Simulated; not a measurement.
Ti3C2Te2:
```
CELL_PARAMETERS angstrom
      3.23290     0.00000     0.00000
     -1.61645     2.79977     0.00000
      0.00000     0.00000    44.00000
ATOMIC_POSITIONS crystal
  Ti 0.33333 0.66667 0.44789
  C  0.66667 0.33333 0.47113
  Ti 0.00000 0.00000 0.50000
  C  0.33333 0.66667 0.52887
  Ti 0.66667 0.33333 0.55211
  Te 0.00000 0.00000 0.60163
  Te 0.00000 0.00000 0.39837
```
Free-standing layer in the xy plane with vacuum along z and no interaction between images.

Relaxed with PBE. Special points in fractions of this cell's reciprocal vectors: Γ (0.000, 0.000, 0.000); M (0.500, 0.000, 0.000); K (0.333, 0.333, 0.000).

Q: List the band energies nearest the Fermi level at these points for PBE in a plane-wave PAW code.

A: In eV from the Fermi level; about four levels below and three above (degenerate sets whole), none deeper than 8.9 eV; points with the same levels are listed once.

```
k                          below           above
-  -----------------------------  --------------
Γ  -3.13 -3.13 -2.03 -2.03 -1.99  0.15 0.15 0.78
M        -2.41 -2.09 -1.56 -0.05  0.13 1.35 1.73
K        -2.38 -2.36 -2.34 -2.34  0.69 0.69 1.20
```

Space group P-3m1. The layer was typed in or built on a layer type; whether it exists free-standing was not checked. Symmetry was held in the PBE relaxation; its stability against distortions is not shown here. No spin polarisation was allowed. Scalar-relativistic: spin–orbit coupling is off unless named, which matters more the heavier the elements.

Potentials: the later of the program's two PAW sets.
